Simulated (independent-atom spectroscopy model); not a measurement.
**X-ray reflectivity of Rh / TiO₂ / Al₂O₃**

Simulated: specular X-ray reflectivity by Parratt recursion with Névot-Croce roughness and Henke factors; no beam divergence or background; θ is the grazing angle of incidence, not 2θ. Photon energy 8047.8 eV; layers from the top.

```csv
layer,density (g/cm³),thickness (nm),roughness of its top (nm)
Rh,12.22,3.78,0.57
TiO₂,4.02,15.8,0.49
Al₂O₃,3.95,substrate,0.22
```

```
θ (°)  log₁₀ R
  0.1    -0.02
 0.15    -0.03
  0.2    -0.04
 0.25    -0.06
  0.3    -0.19
 0.35    -0.33
  0.4    -0.48
 0.45    -0.60
  0.5    -0.73
 0.55    -0.87
  0.6    -1.02
 0.65    -1.16
  0.7    -1.30
 0.75    -1.47
  0.8    -1.65
 0.85    -1.83
  0.9    -2.02
 0.95    -2.23
    1    -2.48
 1.05    -2.75
  1.1    -3.05
 1.15    -3.39
  1.2    -3.85
 1.25    -4.38
  1.3    -4.28
 1.35    -4.03
  1.4    -3.87
 1.45    -3.75
  1.5    -3.66
 1.55    -3.62
  1.6    -3.63
 1.65    -3.68
  1.7    -3.72
 1.75    -3.76
  1.8    -3.84
 1.85    -3.95
  1.9    -4.08
 1.95    -4.21
    2    -4.33
 2.05    -4.50
```

The reflectivity stays below one half from 0.35° on. Away from its ends the grid shows 1 minimum deeper than 0.02 in log₁₀ R, and log₁₀ R is -4.5 at 2.05°.
